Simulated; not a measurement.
Input file for the program:

Input:
```yaml
crystal:
  lattice:
    - [2.7318625157, 0.0, 0.0]
    - [0.0, 2.7318625157, 0.0]
    - [0.0, 0.0, 4.1306151964]
  atoms:
    - { symbol: Pt, position: [0.0, 0.0, 0.0] }
    - { symbol: Mo, position: [0.5, 0.5, 0.5] }
kpoints:
  mp_grid: { grid: [15, 15, 10] }
basis: { xc_grid: 2 }
hamiltonian:
  xc: pbe
  pseudopotentials: { paw: { folder: ./paw }, kind: paw }
scf:
  occupations: { method: gaussian, width: 0.1 }
relax:
  f_tol: 0.01
  max_steps: 60
  cell: { stress_tol: 0.015 }
output: { eigenvalues: true }
```

Output (shortened):

```
Pseudopotential: Pt, paw, valence charge 18
Pseudopotential: Mo, paw, valence charge 14
Functional definition: PBE
Crystal: 2 atoms, lattice volume = 30.827 Å³
Basis set: ecut = 420 eV, 617 PW (Γ), exchange–correlation on 40×40×60 points (8 copies of the dense FFT grid, shifted against one another)
Bands: 20, of which v1, the nominal top of the filled ones, is band 16 counted from 1 (15 counted from 0)
Symmetry: 16 space group operations
Space group: P4/mmm (ITA 123), of the structure as read, at distance tolerance 3.1e-5 Å
k-points: 216 of 2250
SCF iter   1: F=—  HF=-17482.736560 eV  |F-HF|=—  |Δ(HF+E_count)|=         —  Δρ=1.27e-1  dr2=6.17e0  ethr=3.10e-3  ⟨swp⟩=4.1  Hψ=16690  notcnv=0
preconditioner: auto → none
SCF iter   2: F=—  HF=-17481.776827 eV  |F-HF|=—  |Δ(HF+E_count)|=   9.60e-1  Δρ=7.58e-2  dr2=2.50e0  ethr=3.10e-3  ⟨swp⟩=2.3  Hψ=8622  notcnv=0  defer=29
SCF iter   3: F=—  HF=-17481.295151 eV  |F-HF|=—  |Δ(HF+E_count)|=   4.82e-1  Δρ=8.18e-3  dr2=9.52e-3  ethr=3.10e-3  ⟨swp⟩=2.0  Hψ=6838  notcnv=0  defer=29
SCF iter   4: F=—  HF=-17481.294228 eV  |F-HF|=—  |Δ(HF+E_count)|=   9.23e-4  Δρ=1.85e-3  dr2=9.88e-4  ethr=2.98e-5  ⟨swp⟩=2.7  Hψ=9033  notcnv=0  defer=14
SCF iter   5: F=—  HF=-17481.294146 eV  |F-HF|=—  |Δ(HF+E_count)|=   8.27e-5  Δρ=6.18e-4  dr2=1.26e-4  ethr=3.09e-6  ⟨swp⟩=2.2  Hψ=6470  notcnv=0  defer=14
SCF iter   6: F=—  HF=-17481.294132 eV  |F-HF|=—  |Δ(HF+E_count)|=   1.38e-5  Δρ=1.06e-4  dr2=2.95e-6  ethr=3.95e-7  ⟨swp⟩=2.6  Hψ=6340  notcnv=0  defer=14
SCF iter   7: F=—  HF=-17481.294137 eV  |F-HF|=—  |Δ(HF+E_count)|=   5.37e-6  Δρ=1.92e-5  dr2=1.17e-7  ethr=9.21e-9  ⟨swp⟩=2.5  Hψ=7318  notcnv=0  defer=14
SCF iter   8: F=-17481.294137 eV  HF=-17481.294137 eV  |F-HF|=1.47e-9  |Δ(HF+E_count)|=   1.28e-8  Δρ=3.11e-6  dr2=2.38e-9  ethr=3.13e-10  ⟨swp⟩=4.2  Hψ=13127  notcnv=0
SCF 1 converged in 8 iterations: F = -17481.294137 eV  dr2 = 2.38e-9
relax step   1: F+E_penalty+E_count = -17481.29413707 eV  Δ(F+E_penalty+E_count) = +0.000e0 eV  max|allowed force component| = 0.0 eV/Å  Δτ_max = 0.0000 Å  P = -0.087 GPa  Ω = 30.827 Å³  (8 SCF iters, dr2 threshold 1.00e-7 eV, accepted)
Crystal: 2 atoms, lattice volume = 30.804 Å³
iter 1 solved again at ethr=3.03e-7 eV; its pass at ethr=3.10e-3 eV (dr2=9.70e-5 eV) is discarded
SCF iter   1: F=—  HF=-17481.294155 eV  |F-HF|=—  |Δ(HF+E_count)|=         —  Δρ=4.52e-4  dr2=6.55e-5  ethr=3.03e-7  ⟨swp⟩=2.0  Hψ=21051  notcnv=0
preconditioner: auto → none
SCF iter   2: F=—  HF=-17481.294150 eV  |F-HF|=—  |Δ(HF+E_count)|=   5.26e-6  Δρ=1.47e-4  dr2=5.33e-6  ethr=2.05e-7  ⟨swp⟩=1.0  Hψ=4320  notcnv=0
SCF iter   3: F=—  HF=-17481.294149 eV  |F-HF|=—  |Δ(HF+E_count)|=   4.60e-7  Δρ=3.66e-5  dr2=4.55e-7  ethr=1.67e-8  ⟨swp⟩=1.1  Hψ=4351  notcnv=0
iter 4 did not close the SCF: its close was put off for the readings that it lacked (scf_convergence_deferred on its scf_iter line)
SCF iter   4: F=-17481.294149 eV  HF=-17481.294149 eV  |F-HF|=5.32e-9  |Δ(HF+E_count)|=   4.97e-8  Δρ=8.61e-6  dr2=1.22e-8  ethr=1.42e-9  ⟨swp⟩=2.2  Hψ=6772  notcnv=0
iter 5 did not close the SCF: its close was put off for the readings that it lacked (scf_convergence_deferred on its scf_iter line)
SCF iter   5: F=-17481.294149 eV  HF=-17481.294149 eV  |F-HF|=2.55e-11  |Δ(HF+E_count)|=   1.20e-9  Δρ=2.33e-6  dr2=4.67e-10  ethr=3.82e-11  ⟨swp⟩=2.2  Hψ=6955  notcnv=0
SCF iter   6: F=-17481.294149 eV  HF=-17481.294149 eV  |F-HF|=4.73e-11  |Δ(HF+E_count)|=  5.46e-11  Δρ=3.42e-7  dr2=5.44e-11  ethr=1.46e-12  ⟨swp⟩=1.0  Hψ=11256  notcnv=0
SCF 2 converged in 6 iterations: F = -17481.294149 eV  dr2 = 5.44e-11
relax step   2: F+E_penalty+E_count = -17481.29414939 eV  Δ(F+E_penalty+E_count) = -1.232e-5 eV  max|allowed force component| = 0.0 eV/Å  Δτ_max = 0.0000 Å  P = +0.109 GPa  Ω = 30.804 Å³  energy of the carried Pulay correction = +9.778e-6 eV  (6 SCF iters, …
Crystal: 2 atoms, lattice volume = 30.818 Å³
iter 1 solved again at ethr=8.33e-8 eV; its pass at ethr=3.10e-3 eV (dr2=2.67e-5 eV) is discarded
SCF iter   1: F=—  HF=-17481.294178 eV  |F-HF|=—  |Δ(HF+E_count)|=         —  Δρ=2.35e-4  dr2=1.98e-5  ethr=8.33e-8  ⟨swp⟩=2.0  Hψ=21053  notcnv=0
preconditioner: auto → none
SCF iter   2: F=—  HF=-17481.294177 eV  |F-HF|=—  |Δ(HF+E_count)|=   5.01e-7  Δρ=7.46e-5  dr2=1.64e-6  ethr=6.19e-8  ⟨swp⟩=1.0  Hψ=4320  notcnv=0
SCF iter   3: F=—  HF=-17481.294177 eV  |F-HF|=—  |Δ(HF+E_count)|=   1.55e-7  Δρ=1.89e-5  dr2=1.41e-7  ethr=5.14e-9  ⟨swp⟩=1.1  Hψ=4342  notcnv=0
iter 4 did not close the SCF: its close was put off for the readings that it lacked (scf_convergence_deferred on its scf_iter line)
SCF iter   4: F=-17481.294177 eV  HF=-17481.294177 eV  |F-HF|=1.93e-9  |Δ(HF+E_count)|=   1.58e-8  Δρ=4.69e-6  dr2=3.89e-9  ethr=4.40e-10  ⟨swp⟩=2.4  Hψ=6790  notcnv=0
iter 5 did not close the SCF: its close was put off for the readings that it lacked (scf_convergence_deferred on its scf_iter line)
SCF iter   5: F=-17481.294177 eV  HF=-17481.294177 eV  |F-HF|=7.28e-12  |Δ(HF+E_count)|=  5.57e-10  Δρ=1.30e-6  dr2=1.35e-10  ethr=1.21e-11  ⟨swp⟩=2.2  Hψ=7220  notcnv=0
SCF iter   6: F=-17481.294177 eV  HF=-17481.294177 eV  |F-HF|=1.09e-11  |Δ(HF+E_count)|=  7.28e-12  Δρ=1.87e-7  dr2=1.73e-11  ethr=1.00e-12  ⟨swp⟩=1.0  Hψ=9534  notcnv=0
SCF 3 converged in 6 iterations: F = -17481.294177 eV  dr2 = 1.73e-11
relax step   3: F+E_penalty+E_count = -17481.29417716 eV  Δ(F+E_penalty+E_count) = -2.777e-5 eV  max|allowed force component| = 0.0 eV/Å  Δτ_max = 0.0000 Å  P = -0.010 GPa  Ω = 30.818 Å³  energy of the carried Pulay correction = +4.026e-6 eV  (6 SCF iters, …
Crystal: 2 atoms, lattice volume = 30.818 Å³
iter 1 solved again at ethr=1.75e-8 eV; its pass at ethr=3.10e-3 eV (dr2=5.61e-6 eV) is discarded
SCF iter   1: F=—  HF=-17481.294169 eV  |F-HF|=—  |Δ(HF+E_count)|=         —  Δρ=2.74e-6  dr2=4.36e-10  ethr=1.75e-8  ⟨swp⟩=3.0  Hψ=28895  notcnv=0
preconditioner: auto → none
SCF iter   2: F=—  HF=-17481.294171 eV  |F-HF|=—  |Δ(HF+E_count)|=   2.08e-6  Δρ=1.27e-6  dr2=7.69e-11  ethr=1.36e-12  ⟨swp⟩=3.0  Hψ=9902  notcnv=0
SCF iter   3: F=—  HF=-17481.294171 eV  |F-HF|=—  |Δ(HF+E_count)|=  9.46e-11  Δρ=3.36e-7  dr2=8.97e-12  ethr=1.00e-12  ⟨swp⟩=1.0  Hψ=4320  notcnv=0
iter 4 did not close the SCF: its close was put off for the readings that it lacked (scf_convergence_deferred on its scf_iter line)
SCF iter   4: F=-17481.294171 eV  HF=-17481.294171 eV  |F-HF|=7.28e-12  |Δ(HF+E_count)|=  1.82e-11  Δρ=6.30e-8  dr2=3.70e-13  ethr=1.00e-12  ⟨swp⟩=1.0  Hψ=4320  notcnv=0
iter 5 did not close the SCF: its close was put off for the readings that it lacked (scf_convergence_deferred on its scf_iter line)
SCF iter   5: F=-17481.294171 eV  HF=-17481.294171 eV  |F-HF|=0.00e0  |Δ(HF+E_count)|=    0.00e0  Δρ=1.57e-8  dr2=4.12e-14  ethr=1.00e-12  ⟨swp⟩=1.0  Hψ=4320  notcnv=0
iter 6 did not close the SCF: its close was put off for the readings that it lacked (scf_convergence_deferred on its scf_iter line)
SCF iter   6: F=-17481.294171 eV  HF=-17481.294171 eV  |F-HF|=3.64e-12  |Δ(HF+E_count)|=  7.28e-12  Δρ=4.32e-9  dr2=2.10e-15  ethr=1.00e-12  ⟨swp⟩=1.0  Hψ=4320  notcnv=0
iter 7 did not close the SCF: its close was put off for the readings that it lacked (scf_convergence_deferred on its scf_iter line)
SCF iter   7: F=-17481.294171 eV  HF=-17481.294171 eV  |F-HF|=7.28e-12  |Δ(HF+E_count)|=  3.64e-12  Δρ=5.93e-10  dr2=4.82e-17  ethr=1.00e-12  ⟨swp⟩=1.0  Hψ=4320  notcnv=0
SCF iter   8: F=-17481.294171 eV  HF=-17481.294171 eV  |F-HF|=3.64e-12  |Δ(HF+E_count)|=    0.00e0  Δρ=1.94e-10  dr2=6.74e-18  ethr=1.00e-12  ⟨swp⟩=1.4  Hψ=9661  notcnv=0
SCF 4 converged in 8 iterations: F = -17481.294171 eV  dr2 = 6.74e-18
relax step   4: F+E_penalty+E_count = -17481.29417094 eV  Δ(F+E_penalty+E_count) = +6.222e-6 eV  max|allowed force component| = 0.0 eV/Å  Δτ_max = 0.0000 Å  P = -0.010 GPa  Ω = 30.818 Å³  stress off target by 1.20e-2 GPa  SCF on the basis re-selected at this …
basis re-selected at this cell: Δ(F+E_penalty+E_count) = +6.222e-6 eV, ΔP = +0.000 GPa vs the last step
the relaxation is at rest under the 16 symmetry operations that the run kept from its start: a minimum is not shown …
SCF converged after 8 iterations
Stability not checked: this state was not tested for a lower state beside it, because too few of the mixer's solves of this state at the end of the SCF gave a …
Free energy (F): -17481.294171 eV
Harris-Foulkes:  -17481.294171 eV  (|F-HF|=3.64e-12)
Internal energy: -17481.281091 eV  (E = F + TS)
E sigma→0 (E₀):  -17481.287631 eV
Entropy (-TS):   -0.013079 eV (-6.540 meV/atom)
Fermi energy:    22.449950 eV
--- Per-component energies (eV) ---
  E_band       = -196.425730
  E_kinetic    = 1016.916546
  E_local      = -2276.470448  (includes V_loc(G=0)·N_el)
  E_nonlocal   = 351.189349
  E_hartree    = 840.332781
  E_xc         = -408.870159
  E_vxc        = -491.559019  (∫ρ·V_xc dr)
  E_paw        = -12695.383924  (= ΣΔE_a)
  E_vpaw       = -477.168896  (= ΣTr[D̂ρ^β])
  E_aug_tail   = 0.001177  (compensation charges beyond the density's cutoff)
  E_ewald      = -4308.996414
  E_smearing   = -0.013079  (= −TS)
  E_closure    = 0.000000  (closes the sum)
  Σ components = -17481.294171   (vs F -17481.294171, Δ=0.00e0)
  [band-id]    e_kinetic+e_local+e_nonlocal+2·e_hartree+e_vxc+e_vpaw+e_augmentation_tail = -196.425730   (vs E_band -196.425730, Δ=-8.08e-8)
--- Forces (eV/Å), atoms counted from 1 ---
  atom   1  Pt     0.00000000     0.00000000     0.00000000
  atom   2  Mo     0.00000000     0.00000000     0.00000000
  max |Σ_I F_I| component: 0.0 eV/Å
--- Stress (GPa, compression-positive) ---
       -0.009001       0.000000       0.000000
        0.000000      -0.009001       0.000000
        0.000000       0.000000      -0.012039
  P = ⅓ Tr σ = -0.0100 GPa (-0.100 kbar)
--- Band table (eV; the first three rows and the last of 216) ---
  k-point 0: bands = ["-76.8108", "-38.9698", "-30.9625", "-30.7847", "-30.7847", "-13.0558", "-12.5081", "-12.5081", "13.0894", "15.7210", "15.9144", "19.2148", "19.2148", "19.4871", "21.0917", "21.4753", "23.9313", "24.9485", "24.9485", "25.3259"]
  k-point 1: bands = ["-76.8108", "-38.9700", "-30.9619", "-30.7847", "-30.7847", "-13.0594", "-12.5084", "-12.5084", "13.2031", "15.7873", "15.9475", "19.2668", "19.2668", "19.4212", "21.0994", "21.3182", "23.5248", "24.7819", "24.7819", "25.3103"]
  k-point 2: bands = ["-76.8108", "-38.9706", "-30.9603", "-30.7847", "-30.7847", "-13.0689", "-12.5091", "-12.5091", "13.5260", "15.9793", "16.0396", "19.2451", "19.4132", "19.4132", "20.8316", "21.1197", "22.6429", "24.3585", "24.3585", "25.2695"]
  k-point 215: bands = ["-76.7837", "-38.7498", "-31.0454", "-31.0452", "-30.9051", "-13.3259", "-13.3253", "-12.8650", "16.2874", "17.5764", "17.6271", "17.8002", "19.1744", "19.4757", "19.8592", "22.5497", "23.1457", "26.8276", "28.9074", "31.0981"]
--- Relaxed structure (3 steps of the walk, 3 accepted, 1 SCFs on fresh bases) ---
  F+E_penalty+E_count = -17481.29417094 eV   max|allowed force component| = 0.0 eV/Å   (the final SCF, on the basis selected at the relaxed cell)
  cell:  # Å, volume = 30.8179 Å³
    - [2.730309754966895, 0.0, 0.0]
    - [0.0, 2.730309754966895, 0.0]
    - [0.0, 0.0, 4.134078697478586]
  atoms:
    - { symbol: Pt, position: [0.0, 0.0, 0.0] }
    - { symbol: Mo, position: [0.49999999999999994, 0.49999999999999994, 0.5] }
```

Cost: roughly 50 core-seconds on shared cores.

The start of the workflow was typed in or built on a structure type; neither database checked (COD, Materials Project) lists it. Whether it is the stable phase at ambient conditions was not checked. Symmetry was held in the PBE relaxation; its stability against distortions is not shown here. No spin polarisation was allowed. Spin–orbit coupling is left out wherever it is not named.

Potentials: the earlier of the program's two PAW sets.

The program is a plane-wave DFT code.
